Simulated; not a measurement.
SrZnIn₃ (space group I4mm)

```
SrZnIn3
1.0
   -2.29007     2.29007     6.00847
    2.29007    -2.29007     6.00847
    2.29007     2.29007    -6.00847
Sr Zn In
1 1 3
Direct
  0.00560   0.00560   0.00000
  0.61353   0.61353   0.00000
  0.74161   0.24161   0.50000
  0.24161   0.74161   0.50000
  0.39765   0.39765   0.00000
```

The slice is a (001) plane (indices of the conventional cell) through the point (0.006, 0.006, 0.000) (fractional), spanned by u = [101] and v = [011] in vectors of this cell: u (4.58 Å) and v (4.58 Å, at 90° to u). It covers one period; positions are fractions (u, v).

Computed with PBEsol (plane waves to 420 eV, PAW, scalar-relativistic). k mesh 14×14×14. Near the nuclei the fields are pseudised (PAW); where an atom keeps semicore shells as valence, they peak there. SrZnIn3 was relaxed with its symmetry unable to fall. This structure of SrZnIn3 comes from the Materials Project and wasn't matched to a measured cell, so whether it has been observed is unchecked.

Q: Sketch the electrostatic potential energy of an electron, from the cell's mean on this plane as a map.

A: 
```
|xxxxxxxxxxxx  ::++##@@@@@@@@@@##++::  xxxxxxxxxx|
|xxxxxxxxxx    --**%%@@@@@@@@@@%%**--    xxxxxxxx|
|xxxxxxxxxx  ..==**%%@@@@@@@@@@%%**==..  xxxxxxxx|
|xxxxxxxx    --++##%%@@@@@@@@@@%%##++--    xxxxxx|
|xxxx      ::++**%%%%@@@@@@@@@@%%%%**++::      xx|
|      ..--++**##%%%%@@@@@@@@@@%%%%##**++--..    |
|::::--==++**##%%%%%%%%%%%%%%%%%%%%%%##**++==--::|
|++++****##%%%%%%%%%%##########%%%%%%%%%%##****++|
|####%%%%%%%%%%%%%%##****++****##%%%%%%%%%%%%%%##|
|%%@@@@@@@@@@@@%%##**++======++**##%%@@@@@@@@@@@@|
|@@@@@@@@@@@@@@%%##**==------==**##%%@@@@@@@@@@@@|
|@@@@@@@@@@@@@@%%##++==--::--==++##%%@@@@@@@@@@@@|
|@@@@@@@@@@@@@@%%##**==------==**##%%@@@@@@@@@@@@|
|%%@@@@@@@@@@@@%%##**++======++**##%%@@@@@@@@@@@@|
|####%%%%%%%%%%%%%%##****++****##%%%%%%%%%%%%%%##|
|++++****##%%%%%%%%%%##########%%%%%%%%%%##****++|
|::::--==++**##%%%%%%%%%%%%%%%%%%%%%%##**++==--::|
|      ..--++**##%%%%@@@@@@@@@@%%%%##**++--..    |
|xxxx      ::++**%%%%@@@@@@@@@@%%%%**++::      xx|
|xxxxxxxx    --++##%%@@@@@@@@@@%%##++--    xxxxxx|
|xxxxxxxxxx  ..==**%%@@@@@@@@@@%%**==..  xxxxxxxx|
|xxxxxxxxxx    --**%%@@@@@@@@@@%%**--    xxxxxxxx|
|xxxxxxxxxxxx  ::++##@@@@@@@@@@##++::  xxxxxxxxxx|
|xxxxxxxxxxxx  ::++##%%@@@@@@%%##++::  xxxxxxxxxx|
```
Scale: ten equal steps from 0.00 (start of ' ') to 8.54 (end of '@'), in the order ' .:-=+*#%@'. Values: electrostatic potential energy of an electron, from the cell's mean, in eV. The map has 24 points along u (two characters each, u = 0 at the left) and 24 along v (v = 0 in the bottom row). Points within 1 Å of a nucleus are blanked (x), as the pseudised field means little there. Values under 0 eV are set to 0. The zero, the cell's mean, hangs on the PAW cores.
